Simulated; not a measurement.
TlI:
```
CELL_PARAMETERS angstrom
      4.06288     0.00000     0.00000
      0.00000     4.06288     0.00000
      0.00000     0.00000     4.06288
ATOMIC_POSITIONS crystal
  Tl 0.00000 0.00000 0.00000
  I  0.50000 0.50000 0.50000
```

Relaxed with LDA. Special points in fractions of this cell's reciprocal vectors: Γ (0.000, 0.000, 0.000); X (0.000, 0.500, 0.000); M (0.500, 0.500, 0.000); R (0.500, 0.500, 0.500).

List the band energies nearest the valence-band maximum at these points for the unnamed program at the LDA level (PAW).

In eV from the valence-band maximum; about four levels below and three above (degenerate sets whole), none deeper than 8.9 eV; points with the same levels are listed once.

| k | below | above |
|---|---|---|
| Γ | -4.71 -1.33 -1.33 -1.33 | 5.45 5.45 6.71 6.71 6.71 |
| X | -6.25 -0.55 -0.55 -0.01 | 1.58 4.54 4.54 |
| M | -4.51 -3.48 -3.48 -0.39 | 4.78 4.78 6.09 |
| R | -3.56 -2.19 -2.19 -2.19 | 1.09 1.09 1.09 |

Space group Pm-3m (CsCl type). The first step of the workflow began from a Materials Project structure, measured or hypothetical; the Crystallography Open Database files this formula in space group No. 221, but the cells were not matched. Whether it is the stable phase at ambient conditions was not checked. Symmetry was held in the LDA relaxation; its stability against distortions is not shown here. Scalar-relativistic: spin–orbit coupling is off unless named, which matters more the heavier the elements.

Potentials: the later of the program's two PAW sets.
